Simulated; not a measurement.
Relaxed MoN (space group P-6m2):

```xyz
4
Lattice="5.6599 0.0000 0.0000 -1.4150 2.4508 0.0000 0.0000 0.0000 2.8081" Properties=species:S:1:pos:R:3 pbc="T T T"
Mo     5.6599     0.0000     0.0000
Mo     2.8300     0.0000     0.0000
N      1.4150     0.8169     1.4041
N      4.2449     0.8169     1.4041
```

The atoms are displaced by Q × the pattern below (from a DFPT mode at M = (0.5, 0.0, 0.0), largest move 1; Q in Å), at fixed cell. (q is in reciprocal vectors of the primitive cell; the cell shown is doubled to hold the pattern.)

```json
[
 {"atom": "Mo1", "x": "-0.069", "y": "0.120", "z": "0.000"},
 {"atom": "Mo2", "x": "0.069", "y": "-0.120", "z": "0.000"},
 {"atom": "N3", "x": "-0.500", "y": "0.866", "z": "0.000"},
 {"atom": "N4", "x": "0.500", "y": "-0.866", "z": "0.000"}
]
```

Calculation: LDA (plane waves to 420 eV, PAW, scalar-relativistic). k mesh 19×19×16 (Γ-centred), Fermi-Dirac smearing 0.05 eV. Energies are smeared free energies. Stress and pressure are positive under compression. With partly filled bands, energies and forces of such displacements shift with the k mesh and the smearing. MoN is run without spin polarisation. MoN was relaxed with its symmetry unable to fall. This structure of MoN comes from the Materials Project and wasn't matched to a measured cell, so whether it has been observed is unchecked; the measured ambient cells at hand have space group No. 186. ΔE is measured from the undisplaced structure.

| Q (Å) | ΔE (meV/cell) | P (GPa) | −dE/dQ from forces (eV/Å) |
|---|---|---|---|
| -0.180 | 413 | 6.3 | 4.808 |
| -0.150 | 282 | 4.3 | 3.916 |
| -0.120 | 178 | 2.8 | 3.052 |
| -0.090 | 99 | 1.6 | 2.231 |
| -0.060 | 43 | 0.7 | 1.457 |
| -0.030 | 11 | 0.2 | 0.721 |
| 0.000 | 0 | 0.0 | 0.000 |
| 0.030 | 11 | 0.2 | -0.721 |
| 0.060 | 43 | 0.7 | -1.457 |
| 0.090 | 99 | 1.6 | -2.231 |
| 0.120 | 178 | 2.8 | -3.052 |
| 0.150 | 282 | 4.3 | -3.916 |
| 0.180 | 413 | 6.3 | -4.808 |

What the scan shows:

```
Property                                                                                                              Value
-----------------------------------------------------------  --------------------------------------------------------------
Energy at Q = 0.180 Å                                                                                          413 meV/cell
Space group of the distorted cell                                                       Pmc2_1 (No. 26), lowered from P-6m2
Symmetry of the curve                                                                         even: the same for both signs
Shape of the curve                                           a single well with its minimum at or next to zero displacement
Harmonic wavenumber from the curvature (finite differences)                                                        454 cm⁻¹
Wavenumber by perturbation theory (DFPT, on another k mesh)                                                        454 cm⁻¹
```

(For displaced atoms, the force is minus the slope of the energy, and its curvature is a force constant, which sets phonon frequencies.)
